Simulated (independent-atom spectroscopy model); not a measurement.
Simulated: angle-resolved photoelectron peak ratio of a uniform film on a substrate, with effective attenuation lengths from TPP-2M inelastic mean free paths (nominal band gaps) corrected for elastic scattering by the single-scattering albedo, Dirac-Hartree-Slater cross sections, magic-angle geometry in the dipole approximation. Angles are from the surface normal. Film SrTiO₃ (4.71 g/cm³) on SiO₂ (2.2 g/cm³), photon energy 9251.7 eV, peaks Ti 1s (film) and Si 1s (substrate).

Attenuation lengths: 6.03 nm for the film peak in the film, 9.75 nm for the substrate peak in the film and 15.2 nm in the substrate.

Problem. The model is R = R∞·[1 − exp(−d/(L_f cos θ))]/exp(−d/(L_s cos θ)), with L_f and L_s the lengths of the film and substrate peaks in the film, and R∞ = 1.497 the ratio of the two bulk signals. How thick is the film?

| emission angle (°) | film/substrate ratio |
| --- | --- |
| 0 | 3.88 |
| 10 | 3.97 |
| 20 | 4.26 |
| 30 | 4.84 |
| 40 | 5.92 |
| 45 | 6.82 |
| 50 | 8.15 |
| 55 | 10.3 |

Solution. d = 11 nm. At normal emission 1 − exp(−d/L_f) = 0.839 and exp(−d/L_s) = 0.324, which gives R ≈ 3.88.
